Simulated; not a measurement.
A geometry of Cr away from equilibrium: step 14 of the relaxation of a generated trial cell of Cr in the AFLOW prototype A_tI8_139_h (as in C). The numbers are results of PBE (plane waves to 420 eV, PAW, scalar-relativistic), not measurements. Γ-centred k-mesh 12×12×12 on the run's cell (coarser than for final values), Fermi–Dirac smearing 0.05 eV.

```xyz
4
Lattice="-2.3897 2.3897 2.1316 2.3897 -2.3897 2.1316 2.3897 2.3897 -2.1316" Properties=species:S:1:pos:R:3:forces:R:3 pbc="T T T" free_energy=-13506.317 pressure_GPa=13.7
Cr     1.1949     1.1949     0.0000   -0.0001   -0.0001    0.0000
Cr    -1.1948     1.1948     2.1316   -0.0001    0.0001    0.0000
Cr     1.1948    -1.1948     2.1316    0.0001   -0.0001    0.0000
Cr     1.1948     1.1948     2.1316    0.0001    0.0001    0.0000
```

Positions in Å, forces in eV/Å, free energy of the cell in eV (comparable only within this code, potentials and settings). Largest force: all forces are below 0.005 eV/Å; the geometry lies 0.14 eV/atom above the end of its relaxation.

Spin-polarised start, with parallel moments on Cr.

No spin polarisation in the result: the starting moments vanished. A magnetic state may lie lower.

The run could not lose the symmetry of its start, so the end can be a saddle point.

The end of the path is a generated cell of Cr: the first start was made by placing the elements on the sites of a structure type, and the end was not matched to a known phase here, so it may be hypothetical. Known forms of Cr include space group No. 229.
